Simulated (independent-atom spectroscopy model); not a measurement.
# Angle-resolved photoemission from 0.6 nm ZnO on SrTiO₃

Calculated: angle-resolved photoelectron peak ratio of a uniform film on a substrate, with effective attenuation lengths from TPP-2M inelastic mean free paths (nominal band gaps) corrected for elastic scattering by the single-scattering albedo, Dirac-Hartree-Slater cross sections, magic-angle geometry in the dipole approximation. Angles are from the surface normal. Film ZnO (4.98 g/cm³) on SrTiO₃ (5.12 g/cm³), photon energy 1253.6 eV, peaks Zn 2p3/2 (film) and Ti 2p3/2 (substrate).

Attenuation lengths: 0.576 nm for the film peak in the film, 1.43 nm for the substrate peak in the film and 1.37 nm in the substrate.

The ratio is R = R∞·[1 − exp(−d/(L_f cos θ))]/exp(−d/(L_s cos θ)), with L_f and L_s the first two lengths and R∞ = 3.278 the ratio of the bulk signals, which holds the third.

```tsv
emission angle (°)	film/substrate ratio
0	3.23
10	3.28
20	3.43
30	3.73
40	4.22
45	4.58
50	5.06
55	5.71
```
